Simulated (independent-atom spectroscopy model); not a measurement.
**ZrO₂: calculated X-ray and electron spectroscopy data**

Density 5.68 g/cm³ (nominal value); formula mass 123 g/mol; mass fractions Zr 74.0 %, O 26.0 %.

**Photon attenuation.** Computed as the mass-weighted sum of elemental attenuation coefficients from the Elam tables.

```csv
hν (keV),μ/ρ (cm²/g),half-value layer (mm),photo (%),coherent (%),incoherent (%)
5,364.5,0.00335,99.2,0.8,0.0
10.2,53.47,0.0228,96.8,3.0,0.2
15,18.71,0.0652,93.9,5.6,0.5
20,53.81,0.0227,98.5,1.3,0.2
46.2,5.738,0.213,94.2,3.6,2.3
100,0.7552,1.62,76.1,7.2,16.6
122.1,0.4784,2.55,66.6,8.0,25.4
150,0.3160,3.86,54.9,8.3,36.8
162,0.2751,4.44,50.2,8.3,41.5
356,0.1090,11.2,13.1,4.7,82.2
```

**Core-loss edges.** Calculated core-loss signals from Born partial cross sections, each subshell integrated from its own tabulated edge; fine structure, white lines and giant resonances are missing. Listed are K, p, d and f edges from 35 to 3200 eV; where a pair is split by more than 0.35 of the window only the lower edge is given, and overlap of windows is ignored.

Conditions: 200 keV beam, collection semi-angle 50 mrad, window 100 eV.

| edge (eV) | assignment | relative intensity | cross section (b) |
| --- | --- | --- | --- |
| 179 | Zr M4,5 | 100.0 | 45800 |
| 330 | Zr M2,3 | 12.8 | 5860 |
| 532 | O K | 9.2 | 2100 |
| 2223 | Zr L3 | 0.43 | 199 |

**Photoelectron survey.** Simulated survey. Each area is atoms × Dirac-Hartree-Slater cross section × dipole angular factor (unpolarised light) × TPP-2M mean free path, with flat transmission and tabulated elemental binding energies, so there are no chemical shifts. The TPP-2M gap parameter is 5.8 eV. At this photon energy non-dipole terms are ignored and TPP-2M is extrapolated. Listed are full shells bound by more than 14 eV, with kinetic energy above 150 eV and area above 1 % of the strongest (a doublet is listed only if both partners pass the cuts on binding and kinetic energy, and then whole if its stronger partner passes 1 %); Auger lines and the 2s levels of N, O and F are left out, and shallow levels are bands in real solids.

Conditions: photon energy 9251.7 eV, 54.7° between source and analyser.

```
binding energy (eV)  assignment  relative intensity
               27.1    Zr 4p3/2                 2.5
               28.5    Zr 4p1/2                 1.4
               50.6       Zr 4s                 3.7
              178.8    Zr 3d5/2                 2.2
              181.1    Zr 3d3/2                 1.5
              329.8    Zr 3p3/2                18.4
              343.5    Zr 3p1/2                10.4
              430.3       Zr 3s                21.9
              532.0        O 1s                 9.9
             2223.0    Zr 2p3/2                99.9
             2307.0    Zr 2p1/2                56.2
             2532.0       Zr 2s               100.0
```

**Electron mean free paths.** Computed with TPP-2M (inelastic) and free-atom Dirac partial waves (elastic, transport); the effective attenuation length for overlayers is L = λ(1 − 0.738 ω) with albedo ω = λ/(λ + λ_tr). The TPP-2M gap parameter is 5.8 eV. Both formulas are extrapolated above 2 keV.

TPP-2M valence count per formula unit: 16; free-electron plasmon energy 24.7 eV.

```csv
energy (eV),inelastic λ (nm),elastic (nm),transport (nm),albedo,attenuation length (nm)
100,0.529,0.220,0.633,0.455,0.352
112,0.544,0.236,0.699,0.438,0.368
500,1.19,0.593,2.72,0.304,0.924
1000,1.97,0.895,6.26,0.239,1.62
2000,3.37,1.40,16.0,0.174,2.94
2570,4.12,1.65,22.9,0.152,3.65
8000,10.5,3.69,129,0.076,9.94
10000,12.7,4.33,182,0.065,12.1
```

**Electron-excited X-ray lines.** Calculated thin-foil intensities (RBEB ionisation, xraylib yields and rates) for an ideal detector. Only a fixed set of main lines is modelled (Kα, Kβ; from Sc Lℓ, Lη, Lα, Lβ1-4,6,15, Lγ1-3; from Gd Mα and Mβ, which are rough), and Siegbahn partners within 80 eV are merged at their weighted mean. Lines under 0.5 % are left out.

Conditions: 120 keV beam, spectrum up to 40 keV.

| energy (keV) | assignment | relative intensity |
| --- | --- | --- |
| 0.525 | O Kα1,2 | 100.0 |
| 1.792 | Zr Lℓ | 3.9 |
| 1.876 | Zr Lη | 1.3 |
| 2.042 | Zr Lα1,2 | 99.6 |
| 2.124 | Zr Lβ1 | 41.1 |
| 2.171 | Zr Lβ6 | 0.62 |
| 2.196 | Zr Lβ3,4 | 6.5 |
| 2.219 | Zr Lβ2,15 | 1.2 |
| 2.304 | Zr Lγ1 | 0.50 |
| 2.503 | Zr Lγ2,3 | 0.95 |
| 15.691 | Zr Kα2 | 15.0 |
| 15.775 | Zr Kα1 | 28.7 |
| 17.662 | Zr Kβ1,3 | 7.1 |
| 17.969 | Zr Kβ2 | 1.0 |

**Core-loss edges.** Simulated for a thin specimen: atoms × partial cross section (first Born approximation, Dirac-Hartree-Slater continuum), single scattering, no white lines or giant resonances. Listed are K, p, d and f edges from 35 to 3200 eV; where a pair is split by more than 0.35 of the window only the lower edge is given, and overlap of windows is ignored.

Conditions: 200 keV beam, collection semi-angle 20 mrad, window 100 eV.

```tsv
edge (eV)	assignment	relative intensity	cross section (b)
179	Zr M4,5	100.0	43100
330	Zr M2,3	11.2	4820
532	O K	8.1	1750
2223	Zr L3	0.29	124
```

**Photon attenuation.** Computed as the mass-weighted sum of elemental attenuation coefficients from the Elam tables.

```tsv
hν (keV)	μ/ρ (cm²/g)	half-value layer (mm)	photo (%)	coherent (%)	incoherent (%)
5.74	252.5	0.00483	98.9	1.1	0.0
5.93	231.6	0.00527	98.8	1.1	0.0
10	56.46	0.0216	96.9	2.9	0.1
15	18.71	0.0652	93.9	5.6	0.5
40	8.497	0.144	95.4	3.0	1.5
50	4.626	0.264	93.3	3.9	2.8
61.4	2.651	0.460	90.3	4.8	4.9
80	1.318	0.926	84.1	6.1	9.8
300	0.1253	9.74	18.4	5.7	76.0
661.7	0.07424	16.4	3.9	2.0	94.0
```

**Photoelectron survey.** Peak areas are calculated for a homogeneous solid (computed cross sections, dipole angular factors, TPP-2M paths, tabulated binding energies of the elements, no chemical shifts). The TPP-2M gap parameter is 5.8 eV. Listed are full shells bound by more than 14 eV, with kinetic energy above 150 eV and area above 1 % of the strongest (a doublet is listed only if both partners pass the cuts on binding and kinetic energy, and then whole if its stronger partner passes 1 %); Auger lines and the 2s levels of N, O and F are left out, and shallow levels are bands in real solids.

Conditions: photon energy 1253.6 eV, 45° between source and analyser.

Peaks as binding energy (eV) (assignment, relative intensity): 27.1 (Zr 4p3/2, 14.4), 28.5 (Zr 4p1/2, 7.4), 50.6 (Zr 4s, 6.9), 178.8 (Zr 3d5/2, 100.0), 181.1 (Zr 3d3/2, 68.4), 329.8 (Zr 3p3/2, 87.2), 343.5 (Zr 3p1/2, 43.9), 430.3 (Zr 3s, 29.8), 532.0 (O 1s, 88.1).
